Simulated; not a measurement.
A run. Input:

Input:
```yaml
crystal:
  lattice:
    - [0.0, 3.2842903806, 3.2842903806]
    - [3.2842903806, 0.0, 3.2842903806]
    - [3.2842903806, 3.2842903806, 0.0]
  atoms:
    - { symbol: Te, position: [0.0, 0.0, 0.0] }
    - { symbol: Pb, position: [0.5, 0.5, 0.5] }
kpoints:
  mp_grid: { grid: [7, 7, 7] }
  band_path:
    path:
      - [[0.0, 0.0, 0.0], [0.5, 0.0, 0.5], [0.625, 0.25, 0.625]]  # Γ-X-U
      - [[0.375, 0.375, 0.75], [0.0, 0.0, 0.0], [0.5, 0.5, 0.5], [0.5, 0.25, 0.75], [0.5, 0.0, 0.5]]  # K-Γ-L-W-X
      - [VBM, CBM]
    npoints: 18
basis: { xc_grid: 2 }
hamiltonian:
  xc: pbe
  pseudopotentials: { kind: paw }
scf:
  n_extra_bands: 8
  convergence: { dr2_threshold: 0.0000000001 }
  occupations: { method: fixed }
checkpoint: { write: static.run }
output:
  forces: true
  stress: true
  eigenvalues: true
  cutoff_correction: 700 eV
  dos:
    e_range: [-15.0, 12.0]
    de: 0.05
    nscf_kmesh: { grid: [11, 11, 11] }
    projected: { site_lists: { cell: [Pb, Te] } }
```

Output (shortened):

```
Pseudopotential: Te, paw, valence charge 16
Pseudopotential: Pb, paw, valence charge 14
Functional definition: PBE
Crystal: 2 atoms, lattice volume = 70.852 Å³
Basis set: ecut = 420 eV, 1411 PW (Γ), exchange–correlation on 64×64×64 points (8 copies of the dense FFT grid, shifted against one another)
Bands: 23, of which v1, the nominal top of the filled ones, is band 15 counted from 1 (14 counted from 0)
Symmetry: 48 space group operations
Space group: Fm-3m (ITA 225), of the structure as read, at distance tolerance 4.1e-5 Å
k-points: 20 of 343
SCF iter   1: F=—  HF=-18887.188685 eV  |F-HF|=—  |Δ(HF+E_count)|=         —  Δρ=5.21e-4  dr2=2.69e-4  ethr=1.77e-3  ⟨swp⟩=4.9  Hψ=1829  notcnv=0  defer=110
preconditioner: auto → none
SCF iter   2: F=—  HF=-18887.187061 eV  |F-HF|=—  |Δ(HF+E_count)|=   1.62e-3  Δρ=3.66e-4  dr2=8.62e-5  ethr=8.96e-7  ⟨swp⟩=3.5  Hψ=1137  notcnv=0  defer=114
SCF iter   3: F=—  HF=-18887.187060 eV  |F-HF|=—  |Δ(HF+E_count)|=   9.98e-7  Δρ=1.69e-4  dr2=1.28e-5  ethr=2.87e-7  ⟨swp⟩=2.0  Hψ=560  notcnv=0  defer=111
SCF iter   4: F=—  HF=-18887.187095 eV  |F-HF|=—  |Δ(HF+E_count)|=   3.44e-5  Δρ=6.47e-5  dr2=3.08e-6  ethr=4.27e-8  ⟨swp⟩=2.0  Hψ=705  notcnv=0  defer=102
SCF iter   5: F=—  HF=-18887.187091 eV  |F-HF|=—  |Δ(HF+E_count)|=   3.73e-6  Δρ=2.57e-5  dr2=4.85e-7  ethr=1.03e-8  ⟨swp⟩=2.0  Hψ=698  notcnv=0  defer=75
SCF iter   6: F=—  HF=-18887.187091 eV  |F-HF|=—  |Δ(HF+E_count)|=   6.28e-8  Δρ=6.46e-6  dr2=2.91e-8  ethr=1.62e-9  ⟨swp⟩=2.0  Hψ=599  notcnv=0  defer=74
SCF iter   7: F=—  HF=-18887.187091 eV  |F-HF|=—  |Δ(HF+E_count)|=   1.69e-8  Δρ=7.26e-7  dr2=3.21e-10  ethr=9.70e-11  ⟨swp⟩=2.0  Hψ=699  notcnv=0  defer=74
SCF iter   8: F=-18887.187091 eV  HF=-18887.187091 eV  |F-HF|=4.37e-11  |Δ(HF+E_count)|=  2.62e-10  Δρ=1.94e-7  dr2=3.15e-11  ethr=1.00e-12  ⟨swp⟩=11.8  Hψ=3147  notcnv=0
SCF 1 converged in 8 iterations: F = -18887.187091 eV  dr2 = 3.15e-11
NSCF: frozen V_eff on 16 k-points
NSCF: frozen V_eff on 16 k-points
NSCF: frozen V_eff on 16 k-points
NSCF: frozen V_eff on 16 k-points
NSCF: frozen V_eff on 9 k-points
NSCF: frozen V_eff on 11 k-points
NSCF: frozen V_eff on 3 k-points
NSCF: frozen V_eff on 3 k-points
NSCF: frozen V_eff on 3 k-points
NSCF: frozen V_eff on 129 k-points
NSCF: frozen V_eff on 56 k-points
SCF converged after 8 iterations
Free energy (F): -18887.187091 eV
Harris-Foulkes:  -18887.187091 eV  (|F-HF|=4.37e-11)
Internal energy: -18887.187091 eV  (E = F + TS)
E sigma→0 (E₀):  -18887.187091 eV
Estimated correction to a cutoff of 700 eV: -0.001672 eV
Fermi energy:    7.841285 eV
--- Per-component energies (eV) ---
  E_band       = -334.876909
  E_kinetic    = 467.037621
  E_local      = -2458.675647  (includes V_loc(G=0)·N_el)
  E_nonlocal   = 39.732171
  E_hartree    = 1282.737915
  E_xc         = -344.959516
  E_vxc        = -236.284290  (∫ρ·V_xc dr)
  E_paw        = -15066.431331  (= ΣΔE_a)
  E_vpaw       = -712.162049  (= ΣTr[D̂ρ^β])
  E_aug_tail   = -0.000159  (compensation charges beyond the density's cutoff)
  E_ewald      = -2806.628146
  E_smearing   =  0.000000  (= −TS)
  E_closure    = 0.000000  (closes the sum)
  Σ components = -18887.187091   (vs F -18887.187091, Δ=0.00e0)
  [band-id]    e_kinetic+e_local+e_nonlocal+2·e_hartree+e_vxc+e_vpaw+e_augmentation_tail = -334.876522   (vs E_band -334.876909, Δ=3.87e-4)
--- Forces (eV/Å), atoms counted from 1 ---
  atom   1  Te     0.00000000     0.00000000     0.00000000
  atom   2  Pb     0.00000000     0.00000000     0.00000000
  max |Σ_I F_I| component: 0.0 eV/Å
--- Stress (GPa, compression-positive) ---
        0.002662       0.000000       0.000000
        0.000000       0.002662       0.000000
        0.000000       0.000000       0.002662
  P = ⅓ Tr σ = 0.0027 GPa (0.027 kbar)
--- Band table (eV; the first three rows and the last of 20) ---
  k-point 0: bands = ["-28.0459", "-28.0459", "-28.0415", "-28.0415", "-28.0415", "-8.7191", "-8.7191", "-8.7140", "-8.7140", "-8.7140", "-3.6900", "2.2268", "6.7690", "6.7690", "6.7690", "11.9561", "11.9561", "11.9561", "13.8638", "13.8638", "13.8638", "15.3459", "15.4662"]
  k-point 1: bands = ["-28.0458", "-28.0458", "-28.0415", "-28.0414", "-28.0414", "-8.7212", "-8.7212", "-8.7135", "-8.7116", "-8.7116", "-3.5280", "1.7552", "6.8182", "6.8182", "7.0134", "11.0554", "11.2730", "11.2730", "13.7045", "14.2292", "14.2292", "16.4966", "16.8328"]
  k-point 2: bands = ["-28.0458", "-28.0458", "-28.0414", "-28.0413", "-28.0413", "-8.7265", "-8.7265", "-8.7126", "-8.7055", "-8.7055", "-3.0732", "0.7281", "6.9685", "6.9685", "7.4519", "9.7943", "10.1804", "10.1804", "14.2125", "15.2280", "15.2280", "18.4544", "19.0939"]
  k-point 19: bands = ["-28.0459", "-28.0456", "-28.0413", "-28.0412", "-28.0409", "-8.7518", "-8.7209", "-8.7103", "-8.7046", "-8.6943", "-2.0728", "0.0881", "4.3819", "4.9658", "7.3610", "9.9074", "12.5941", "13.3556", "14.0653", "15.2120", "18.2901", "18.6553", "19.4705"]
```

Cost: very roughly 11 core-seconds on shared cores.

The cell was relaxed with PBE under the symmetry of its start. Scalar-relativistic: spin–orbit coupling is off unless named, which matters more the heavier the elements.

Potentials: the later of the program's two PAW sets.

The program is a plane-wave DFT code.
